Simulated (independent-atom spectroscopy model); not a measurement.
## Electron backscattering and penetration of LaB₂ClO₄

Material: LaB₂ClO₄, density 3.989 g/cm³ (from a cell in the Crystallography Open Database). Monte Carlo simulation with 6000 electron tracks, free-atom Dirac elastic cross sections and the Joy-Luo stopping power; no straggling, secondaries or channelling.

Beam tilt 60° from the normal.

```tsv
beam (keV)	backscatter coefficient	mean exit energy / beam energy	depth holding 99 % of tracks (nm)	median deposition depth (nm)	radius holding 90 % of exits (nm)
7	0.47	0.75	370	91	240
10	0.47	0.75	650	170	420
25	0.50	0.77	3000	790	1900
```

Run: 0.95 s of CPU time on 1 thread of Intel(R) Xeon(R) Processor @ 2.60GHz (shared host), peak memory 0.87 GiB.
